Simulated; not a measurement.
Level of theory: DFT PBE, scalar-relativistic, plane waves, PAW. All cells share a 420 eV cutoff and Γ-centred k meshes spaced at most 0.3 Å⁻¹ (0.19 for metals, 2π included).

Temperature and zero-point effects are left out. Larger cells and other orderings weren't all tried, so the list isn't exhaustive. The k mesh leaves about 4 meV/atom of noise in metals. Spin–orbit coupling is left out. No run is spin-polarised.

3 distinct structures were compared, and only named types are asked about.

Which is lower for BiB₂, the fluorite or the cuprite structure, and by how much?

The fluorite structure, by 523 meV/atom. It takes 18.3 Å³/atom against 24.5.

Cost: 5 of the runs behind this (PBE cell relaxation) needed 16 to 90 s of wall time each (median 35 s), on 1 to 4 threads of Arm Neoverse V2 (where recorded). Some shared hosts; development build.
